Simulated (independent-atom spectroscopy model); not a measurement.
Simulated ion backscattering from a thin film (Rutherford cross sections with L'Ecuyer screening, mean atomic weights, no energy loss or resonances); ideal resolution, and atoms about as light as the ion give no peak. Conditions: 2 MeV ⁴He ions, scattering angle 160°.

Problem. Which composition gives this spectrum?

```
energy (keV)  relative intensity
        1288                26.2
        1343                 5.5
        1779                92.8
        1854               100.0
```

In this model the signal per atom, relative to the largest, is 0.0437 for the peak at 1288, 0.0548 for the peak at 1343, 0.464 for the peak at 1779, 1.00 for the peak at 1854.

A. Cs₂KTlCl₆
B. Cs₂KTl₃Cl₁₂
C. Cs₂KTl₂Cl₈
D. Cs₂K₂Tl₂Cl₇

Solution. A. Assignments: 1288 Cl, 1343 K, 1779 Cs, 1854 Tl. Intensity over signal per atom gives Cl 26.2/0.0437 ≈ 600, K 5.5/0.0548 ≈ 100, Cs 92.8/0.464 ≈ 200, Tl 100.0/1.00 ≈ 100, in the ratio 6 : 1 : 2 : 1.
